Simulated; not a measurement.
Formation energies in the Se–W system, lowest calculated structure of each composition. Method: PBEsol (plane waves to 420 eV, PAW, scalar-relativistic). Element references, the lowest calculated here: Se (P3₁21), W (Im-3m).

| phase | x(W) | space group | E_f (eV/atom) |
|---|---|---|---|
| Se | 0.000 | P3₁21 | 0.00 |
| WSe2 | 0.333 | P6₃/mmc | -0.60 |
| WSe | 0.500 | Pm-3m | 0.38 |
| W | 1.000 | Im-3m | 0.00 |

Q: Construct the convex hull: which compounds lie on it, and how far above it are the others?

A: For WSe a lower structure may exist, so the energies are upper bounds and are not judged. On the hull: WSe2. WSe 0.83 eV/atom above.

Hull of the energies calculated here, no anion corrections, zero temperature, no zero-point energy; an uncalculated phase could lie lower. Values are rounded to 0.01 eV/atom. Not shown to be the ambient phase of their composition (a lower form may be missing, and a cell relaxed within its start's symmetry can be a saddle point): WSe (Pm-3m, a hypothetical CsCl-type cell). Spin-orbit coupling is missing from these energies, which matters for elements this heavy. The compounds carry no spin polarisation.
